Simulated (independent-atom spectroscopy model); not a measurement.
Model calculation of the refractive index n = 1 − δ + i β from Henke atomic scattering factors, independent atoms; the tables cover 30 eV to 30 keV.

The intended calculation: MnZnSi₂O₆, density 3.763 g/cm³, photon energy 17479.3 eV.

Problem. This was typed. What does the program do?

```yaml
formula: MnZnSi2O6
density: 3.763   # g/cm3
photon_energy: 17.4793   # eV
```

Solution. It refuses the input: photon energy outside the tables. The energy was typed in keV where eV is read. The sound input gives δ = 2.475e-06 and β = 4.444e-08.
